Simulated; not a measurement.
With plane-wave PAW LDA, SrN₂ in the MoSi2 or CaC2 type structure (I4/mmm) relaxes to a = 3.715 Å, c = 6.157 Å. Against the elements it lies at -810 meV/atom, with no fitted shifts.

Electronic character: metallic (no gap).

An equation-of-state fit gives a bulk modulus of 85.5 GPa. The highest mode at Γ lies at 197.5 meV.

The first step of the workflow began from a Materials Project structure, measured or hypothetical; the Crystallography Open Database copy checked does not list it. Whether it is the stable phase at ambient conditions was not checked. The cell was relaxed with LDA under the symmetry of its start; whether a distortion lowers the energy is not shown. The references are the lowest solids computed at this level, not always the standard phases (solids in place of the gases). Scalar-relativistic: spin–orbit coupling is off unless named, which matters more the heavier the elements.

Potentials: the later of the program's two PAW sets.
